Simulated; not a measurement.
Input for the program (plane-wave DFT, PAW):

```yaml
crystal:
  lattice:
    - [3.1475860973, 0.0, 0.0]
    - [0.0, 3.1475860973, 0.0]
    - [0.0, 0.0, 7.9472536721]
  atoms:
    - { symbol: Ga, position: [0.5, 0.0, 0.9145519508] }
    - { symbol: Ga, position: [0.0, 0.5, 0.0854480492] }
    - { symbol: Si, position: [0.0, 0.5, 0.4151480913] }
    - { symbol: Si, position: [0.5, 0.0, 0.5848519087] }
    - { symbol: Re, position: [0.0, 0.5, 0.7303506293] }
    - { symbol: Re, position: [0.5, 0.0, 0.2696493707] }
basis:
  ecutwfc: 420
kpoints:
  mp_grid: { grid: [12, 12, 6] }
hamiltonian:
  xc: pbesol
scf:
  occupations: { method: gaussian, width: 0.01 }
output:
  forces: true
  stress: true
  eigenvalues: true
relax:
  adjacent_minimum: "off"
  f_tol: 0.01
  max_steps: 30
  cell: { stress_tol: 0.1, fix: [volume] }
```

Command:
```bash
dft run input.yaml --threads 1 --pin off --max-ram 2560MiB --backend cpu --events-out ev --progress --plain --runs-dir out
```

Computed with DFT PBEsol, scalar-relativistic, plane waves, PAW.

Abridged output:

```
Pseudopotentials: kind: paw
Pseudopotential: Ga, paw, valence charge 13, recommended cutoff 420 eV (normal)
Pseudopotential: Si, paw, valence charge 4, recommended cutoff 420 eV (normal)
Pseudopotential: Re, paw, valence charge 15, recommended cutoff 420 eV (normal)
Functional definition: PBEsol
Crystal: 6 atoms, lattice volume = 78.736 Å³
Basis set: ecut = 420 eV, 1563 PW (Γ), exchange–correlation on 48×48×108 points (8 copies of the dense FFT grid, shifted against one another)
Bands: 39, of which v1, the nominal top of the filled ones, is band 32 counted from 1 (31 counted from 0)
Symmetry: 16 space group operations
Space group: P4/nmm (ITA 129), of the structure as read, at distance tolerance 4.3e-5 Å
k-points: 112 of 864
Initial density: superposition of atomic densities (neutral atoms: chi_scale 0, normalization atom), corrected by the library's trained network
Initial wavefunctions: pseudopotential atomic-orbital guess
Functional: x = pbesol(κ = 0.804, μ = 0.12345679), c = pbesol(β = 0.046)
SCF iter   1: F=—  HF=-30206.067101 eV  |F-HF|=—  |Δ(HF+E_count)|=         —  Δρ=3.53e-3  dr2=1.10e-2  ethr=1.77e-3  ⟨swp⟩=6.6  Hψ=17604  notcnv=0
SCF iter   2: F=—  HF=-30206.065602 eV  |F-HF|=—  |Δ(HF+E_count)|=   1.50e-3  Δρ=1.60e-3  dr2=1.19e-3  ethr=1.71e-5  ⟨swp⟩=2.0  Hψ=8485  notcnv=0  defer=252
SCF iter   3: F=—  HF=-30206.065548 eV  |F-HF|=—  |Δ(HF+E_count)|=   5.32e-5  Δρ=7.66e-4  dr2=2.20e-4  ethr=1.86e-6  ⟨swp⟩=2.7  Hψ=7025  notcnv=0  defer=252
SCF iter   4: F=—  HF=-30206.065530 eV  |F-HF|=—  |Δ(HF+E_count)|=   1.81e-5  Δρ=1.54e-4  dr2=9.61e-6  ethr=3.44e-7  ⟨swp⟩=2.1  Hψ=6629  notcnv=0  defer=252
SCF iter   5: F=—  HF=-30206.065449 eV  |F-HF|=—  |Δ(HF+E_count)|=   8.14e-5  Δρ=3.30e-5  dr2=5.12e-7  ethr=1.50e-8  ⟨swp⟩=2.0  Hψ=6799  notcnv=0  defer=252
SCF iter   6: F=-30206.065449 eV  HF=-30206.065449 eV  |F-HF|=3.53e-8  |Δ(HF+E_count)|=   7.34e-8  Δρ=4.81e-6  dr2=4.08e-8  ethr=1.56e-10  ⟨swp⟩=8.0  Hψ=19060  notcnv=0
SCF 1 converged in 6 iterations: F = -30206.065449 eV  dr2 = 4.08e-8
relax step   1: F+E_penalty+E_count = -30206.06544892 eV  Δ(F+E_penalty+E_count) = +0.000e0 eV  max|allowed force component| = 1.931e-1 eV/Å  Δτ_max = 0.0000 Å  P = +7.497 GPa  Ω = 78.736 Å³  fix = [volume]  reactions: volume +7.497 GPa (6 SCF iters, dr2 threshold 1.00e-7 eV, accepted)
Initial density: handed on by an earlier stage of this run
Initial wavefunctions: those handed on with the density
SCF iter   1: F=—  HF=-30206.068773 eV  |F-HF|=—  |Δ(HF+E_count)|=         —  Δρ=1.66e-3  dr2=9.02e-3  ethr=1.35e-5  ⟨swp⟩=2.1  Hψ=16351  notcnv=0
SCF iter   2: F=—  HF=-30206.067636 eV  |F-HF|=—  |Δ(HF+E_count)|=   1.14e-3  Δρ=8.32e-4  dr2=1.35e-3  ethr=1.35e-5  ⟨swp⟩=2.1  Hψ=5284  notcnv=0
SCF iter   3: F=—  HF=-30206.067430 eV  |F-HF|=—  |Δ(HF+E_count)|=   2.05e-4  Δρ=1.62e-4  dr2=1.09e-5  ethr=2.11e-6  ⟨swp⟩=2.0  Hψ=6045  notcnv=0
SCF iter   4: F=—  HF=-30206.067349 eV  |F-HF|=—  |Δ(HF+E_count)|=   8.11e-5  Δρ=7.60e-5  dr2=2.41e-6  ethr=1.70e-8  ⟨swp⟩=2.0  Hψ=7013  notcnv=0
SCF iter   5: F=-30206.067348 eV  HF=-30206.067348 eV  |F-HF|=1.59e-7  |Δ(HF+E_count)|=   1.34e-6  Δρ=1.56e-5  dr2=2.13e-7  ethr=3.77e-9  ⟨swp⟩=2.3  Hψ=7585  notcnv=0
SCF iter   6: F=-30206.067348 eV  HF=-30206.067348 eV  |F-HF|=2.34e-8  |Δ(HF+E_count)|=   2.72e-8  Δρ=2.91e-6  dr2=2.54e-8  ethr=3.33e-10  ⟨swp⟩=2.1  Hψ=15862  notcnv=0
the search or the solves at the SCF's close seem to have found levels that the self-consistency loop had missed (the run counts 1). By its estimate they hold under 1e-12 electrons; where the run keeps them, the occupations were computed again with them
SCF 2 converged in 6 iterations: F = -30206.067348 eV  dr2 = 2.54e-8
relax step   2: F+E_penalty+E_count = -30206.06734796 eV  Δ(F+E_penalty+E_count) = -1.899e-3 eV  max|allowed force component| = 9.790e-2 eV/Å  Δτ_max = 0.0117 Å  P = +7.090 GPa  Ω = 78.736 Å³  energy of the carried Pulay correction = +2.475e-16 eV  fix = [volume]  reactions: volume +7.090 GPa (6 SCF iters, dr2 threshold 6.00e-7 eV, accepted)
SCF iter   1: F=—  HF=-30206.067999 eV  |F-HF|=—  |Δ(HF+E_count)|=         —  Δρ=4.52e-4  dr2=6.78e-4  ethr=9.76e-7  ⟨swp⟩=2.8  Hψ=16695  notcnv=0
SCF iter   2: F=—  HF=-30206.067914 eV  |F-HF|=—  |Δ(HF+E_count)|=   8.46e-5  Δρ=2.29e-4  dr2=1.06e-4  ethr=9.76e-7  ⟨swp⟩=1.6  Hψ=4468  notcnv=0
SCF iter   3: F=—  HF=-30206.067809 eV  |F-HF|=—  |Δ(HF+E_count)|=   1.05e-4  Δρ=4.52e-5  dr2=1.06e-6  ethr=1.66e-7  ⟨swp⟩=2.0  Hψ=5380  notcnv=0
SCF iter   4: F=-30206.067808 eV  HF=-30206.067809 eV  |F-HF|=3.90e-7  |Δ(HF+E_count)|=   3.22e-7  Δρ=2.15e-5  dr2=2.47e-7  ethr=1.65e-9  ⟨swp⟩=2.0  Hψ=6984  notcnv=0
SCF iter   5: F=-30206.067808 eV  HF=-30206.067808 eV  |F-HF|=1.34e-8  |Δ(HF+E_count)|=   1.39e-7  Δρ=5.10e-6  dr2=2.02e-8  ethr=3.85e-10  ⟨swp⟩=2.0  Hψ=7004  notcnv=0
SCF iter   6: F=-30206.067808 eV  HF=-30206.067808 eV  |F-HF|=3.79e-9  |Δ(HF+E_count)|=   2.50e-9  Δρ=1.11e-6  dr2=4.00e-9  ethr=3.16e-11  ⟨swp⟩=1.2  Hψ=12530  notcnv=0
SCF 3 converged in 6 iterations: F = -30206.067808 eV  dr2 = 4.00e-9
relax step   3: F+E_penalty+E_count = -30206.06780849 eV  Δ(F+E_penalty+E_count) = -4.605e-4 eV  max|allowed force component| = 1.547e-3 eV/Å  Δτ_max = 0.0030 Å  P = +7.184 GPa  Ω = 78.736 Å³  energy of the carried Pulay correction = +2.912e-17 eV  fix = [volume]  reactions: volume +7.184 GPa (6 SCF iters, dr2 threshold 5.99e-7 eV, accepted)
Initial wavefunctions: pseudopotential atomic-orbital guess (no wavefunctions were taken with the density)
SCF iter   1: F=—  HF=-30206.067888 eV  |F-HF|=—  |Δ(HF+E_count)|=         —  Δρ=1.69e-6  dr2=3.99e-9  ethr=4.38e-7  ⟨swp⟩=3.0  Hψ=27827  notcnv=0
SCF iter   2: F=—  HF=-30206.067809 eV  |F-HF|=—  |Δ(HF+E_count)|=   7.99e-5  Δρ=8.34e-7  dr2=7.03e-10  ethr=6.23e-12  ⟨swp⟩=3.0  Hψ=10998  notcnv=0
SCF iter   3: F=-30206.067809 eV  HF=-30206.067809 eV  |F-HF|=2.55e-11  |Δ(HF+E_count)|=  5.09e-11  Δρ=3.15e-7  dr2=5.20e-11  ethr=1.10e-12  ⟨swp⟩=2.0  Hψ=5058  notcnv=0
SCF iter   4: F=-30206.067809 eV  HF=-30206.067809 eV  |F-HF|=7.28e-12  |Δ(HF+E_count)|=  7.28e-12  Δρ=7.92e-8  dr2=3.10e-12  ethr=1.00e-12  ⟨swp⟩=1.0  Hψ=4368  notcnv=0
SCF iter   5: F=-30206.067809 eV  HF=-30206.067809 eV  |F-HF|=1.09e-11  |Δ(HF+E_count)|=  1.09e-11  Δρ=3.59e-8  dr2=6.60e-13  ethr=1.00e-12  ⟨swp⟩=1.0  Hψ=4368  notcnv=0
SCF iter   6: F=-30206.067809 eV  HF=-30206.067809 eV  |F-HF|=0.00e0  |Δ(HF+E_count)|=  1.09e-11  Δρ=1.11e-8  dr2=7.26e-14  ethr=1.00e-12  ⟨swp⟩=1.0  Hψ=4368  notcnv=0
SCF iter   7: F=-30206.067809 eV  HF=-30206.067809 eV  |F-HF|=3.64e-12  |Δ(HF+E_count)|=  1.09e-11  Δρ=2.04e-9  dr2=4.31e-15  ethr=1.00e-12  ⟨swp⟩=1.9  Hψ=9472  notcnv=0
SCF 4 converged in 7 iterations: F = -30206.067809 eV  dr2 = 4.31e-15
SCF converged after 7 iterations
Free energy (F): -30206.067809 eV
Harris-Foulkes:  -30206.067809 eV  (|F-HF|=3.64e-12)
Internal energy: -30206.067809 eV  (E = F + TS)
E sigma→0 (E₀):  -30206.067809 eV
Fermi energy:    18.193580 eV
--- Per-component energies (eV) ---
  E_band       = -98.797694
  E_kinetic    = 1416.184972
  E_local      = -6011.780376  (includes V_loc(G=0)·N_el)
  E_nonlocal   = 1005.131544
  E_hartree    = 2719.837747
  E_xc         = -1059.326360
  E_vxc        = -831.904030  (∫ρ·V_xc dr)
  E_paw        = -21958.082035  (= ΣΔE_a)
  E_vpaw       = -1116.104965  (= ΣTr[D̂ρ^β])
  E_aug_tail   = -0.000330  (compensation charges beyond the density's cutoff)
  E_ewald      = -6320.288569
  E_core_change = 2.255600  (= ΣΔE_core)
  E_smearing   =  0.000000  (= −TS)
--- Forces (eV/Å), atoms counted from 1 ---
  atom   1  Ga     0.00000000     0.00000000     0.00007734
  atom   2  Ga     0.00000000     0.00000000    -0.00007734
  atom   3  Si     0.00000000     0.00000000     0.00155555
  atom   4  Si     0.00000000     0.00000000    -0.00155555
  atom   5  Re     0.00000000     0.00000000    -0.00130639
  atom   6  Re     0.00000000     0.00000000     0.00130639
--- Stress (GPa, compression-positive) ---
        7.174217       0.000000       0.000000
        0.000000       7.174217       0.000000
        0.000000       0.000000       7.202339
  P = ⅓ Tr σ = 7.1836 GPa (71.836 kbar)
--- Band table (eV; the first three rows and the last of 112) ---
  k-point 0: bands = ["-61.6924", "-61.6923", "-23.6214", "-23.6212", "-23.6212", "-23.6204", "-23.6204", "-23.6099", "2.7936", "2.8922", "2.9584", "3.0260", "3.0260", "3.1753", "3.1912", "3.2565", "3.2565", "3.3492", "4.1793", "6.8833", "7.2625", "11.4569", "13.8617", "14.2172", "14.7622", "15.2048", "15.2048", "15.7906", "17.1038", "17.1038", "18.0104", "18.1209", "18.9245", "18.9245", "21.5855", "22.4087", "22.4539", "22.6169", "22.6169"]
  k-point 1: bands = ["-61.6924", "-61.6923", "-23.6212", "-23.6212", "-23.6210", "-23.6204", "-23.6204", "-23.6102", "2.7936", "2.8922", "2.9584", "3.0260", "3.0260", "3.1789", "3.1912", "3.2565", "3.2565", "3.3492", "4.2317", "6.3384", "7.9087", "11.1790", "13.8655", "14.2122", "14.9554", "15.2379", "15.2379", "15.8241", "16.9462", "16.9462", "18.0102", "18.1211", "19.1981", "19.1981", "20.9289", "22.2248", "22.2248", "22.5036", "23.1630"]
  k-point 2: bands = ["-61.6924", "-61.6923", "-23.6211", "-23.6211", "-23.6204", "-23.6204", "-23.6201", "-23.6112", "2.7936", "2.8921", "2.9584", "3.0260", "3.0260", "3.1857", "3.1912", "3.2565", "3.2565", "3.3492", "4.3642", "5.8045", "8.7626", "10.5181", "13.8734", "14.2019", "15.3132", "15.3144", "15.3144", "15.8938", "16.6786", "16.6786", "18.0098", "18.1214", "19.8281", "19.8281", "20.2805", "21.4575", "21.4575", "22.5868", "22.6137"]
  k-point 111: bands = ["-61.6794", "-61.6794", "-23.7854", "-23.7854", "-23.7839", "-23.7839", "-23.5766", "-23.5766", "2.9084", "2.9084", "2.9119", "2.9119", "3.1922", "3.1922", "3.2165", "3.2165", "3.2703", "3.2703", "9.1352", "9.1352", "11.1040", "11.1040", "12.4826", "12.4826", "12.8299", "12.8299", "15.5300", "15.5300", "16.3103", "16.3103", "16.4728", "16.4728", "18.6777", "18.6777", "20.0047", "20.0047", "21.5521", "21.5521", "22.3512"]
--- Relaxed structure (3 steps of the walk, 3 accepted, 1 SCFs on fresh bases) ---
  F+E_penalty+E_count = -30206.06780858 eV   max|allowed force component| = 1.556e-3 eV/Å   (the final SCF, on the basis selected at the relaxed cell)
  cell:  # Å, volume = 78.7358 Å³
    - [3.14799861, 0.0, 0.0]
    - [0.0, 3.14799861, 0.0]
    - [0.0, 0.0, 7.94517097]
  atoms:
    - { symbol: Ga, position: [0.5, 0.0, 0.91544645] }
    - { symbol: Ga, position: [0.0, 0.5, 0.08455354] }
    - { symbol: Si, position: [0.0, 0.5, 0.41530834] }
    - { symbol: Si, position: [0.5, 0.0, 0.58469165] }
    - { symbol: Re, position: [0.0, 0.5, 0.73143877] }
    - { symbol: Re, position: [0.5, 0.0, 0.26856122] }
```

The relaxation met its thresholds.

It took 80 s on 1 thread of Arm Neoverse V1 (shared host), peak memory 0.55 GiB.

Spin–orbit coupling is left out, which can shift energies with elements as heavy as these.